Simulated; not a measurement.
## BiF3-type ThMn3

Computed with an electronic-structure code (plane waves, PAW, 420 eV cutoff): LDA, scalar-relativistic, collinear spin, 8×8×8 k-mesh, Gaussian smearing of 0.05 eV; PAW files: the program's generated set soft_2.

```yaml
crystal:
  lattice:
    - [0.00000, 3.18698, 3.18698]
    - [3.18698, 0.00000, 3.18698]
    - [3.18698, 3.18698, 0.00000]
  atoms:
    - { symbol: Th, position: [0.00000, 0.00000, 0.00000] }
    - { symbol: Mn, position: [0.50000, 0.50000, 0.50000] }
    - { symbol: Mn, position: [0.25000, 0.25000, 0.25000] }
    - { symbol: Mn, position: [0.75000, 0.75000, 0.75000] }
```

This is a trial structure made by placing the elements on a prototype's sites, so it needn't be the stable form.

Magnetic state: ferromagnetic, site spin moments Th -0.09; Mn 3.02, 2.07 μB.

The pressure at this geometry is -10.2 GPa.

Question: Which orbitals carry the states at the Fermi level, and how many states are there?

Answer: Within 0.1 eV of it: Mn 3d 81 % (shares among the projected shells; no valence p shell of Mn is among them). The density of states at the Fermi level is about 2.6 states/eV per cell, averaged over 0.3 eV.

Density of states (tetrahedra, averaged over 0.4 eV; states/eV per cell of 4 atoms; energy in eV from the Fermi level; projections on Löwdin-orthogonalised atomic orbitals, summed over sites):

| E | total | Mn 3d up | Mn 3d down | Th 5f up | Th 5f down | Th 6d up |
| --- | --- | --- | --- | --- | --- | --- |
| -5.65 | 0.2 | 0.0 | 0.0 | 0.0 | 0.0 | 0.0 |
| -5.25 | 0.3 | 0.0 | 0.0 | 0.0 | 0.0 | 0.0 |
| -4.85 | 0.4 | 0.0 | 0.0 | 0.0 | 0.0 | 0.0 |
| -4.45 | 1.1 | 0.2 | 0.0 | 0.0 | 0.0 | 0.3 |
| -4.05 | 2.0 | 0.5 | 0.0 | 0.0 | 0.0 | 0.5 |
| -3.65 | 2.7 | 0.9 | 0.2 | 0.0 | 0.0 | 0.4 |
| -3.25 | 3.6 | 1.7 | 0.2 | 0.0 | 0.0 | 0.6 |
| -2.85 | 4.0 | 2.1 | 0.4 | 0.1 | 0.0 | 0.4 |
| -2.45 | 7.3 | 4.3 | 1.0 | 0.1 | 0.0 | 0.5 |
| -2.05 | 5.8 | 3.2 | 0.8 | 0.1 | 0.0 | 0.3 |
| -1.65 | 6.5 | 4.4 | 0.8 | 0.2 | 0.1 | 0.3 |
| -1.25 | 7.2 | 2.8 | 2.5 | 0.1 | 0.3 | 0.2 |
| -0.85 | 5.9 | 2.1 | 2.5 | 0.0 | 0.3 | 0.1 |
| -0.45 | 12.8 | 8.2 | 3.1 | 0.2 | 0.3 | 0.2 |
| -0.05 | 3.8 | 1.3 | 1.9 | 0.0 | 0.1 | 0.1 |
| 0.35 | 4.0 | 0.7 | 2.1 | 0.1 | 0.1 | 0.3 |
| 0.75 | 4.2 | 0.6 | 2.3 | 0.1 | 0.1 | 0.4 |
| 1.15 | 4.2 | 0.8 | 1.9 | 0.2 | 0.2 | 0.5 |
| 1.55 | 8.4 | 0.6 | 5.4 | 0.2 | 0.7 | 0.6 |
| 1.95 | 5.9 | 0.3 | 3.8 | 0.3 | 0.4 | 0.4 |
| 2.35 | 3.3 | 0.1 | 1.1 | 0.6 | 0.5 | 0.2 |
| 2.75 | 4.7 | 0.2 | 1.5 | 0.7 | 1.1 | 0.2 |
| 3.15 | 3.9 | 0.3 | 0.4 | 1.8 | 0.7 | 0.3 |
| 3.55 | 7.8 | 0.2 | 0.6 | 3.2 | 3.0 | 0.3 |
| 3.95 | 12.4 | 0.6 | 0.9 | 6.7 | 3.3 | 0.3 |
| 4.35 | 8.5 | 0.2 | 1.4 | 1.1 | 4.8 | 0.5 |
| 4.75 | 3.4 | 0.3 | 0.2 | 0.7 | 0.4 | 1.2 |
| 5.15 | 3.7 | 0.3 | 0.4 | 0.2 | 0.4 | 1.3 |

For elements this heavy, spin–orbit coupling would shift levels and gaps; it isn't included here. The run wasn't fully tested for a lower electronic state. Site moments are of spin, integrated over atomic spheres. No antiparallel order was tried.

Run time: the run behind this (4 atoms in its input, 3 SCF iterations) took 23 s (wall time) on 4 threads (processor not recorded). The program was a development build.
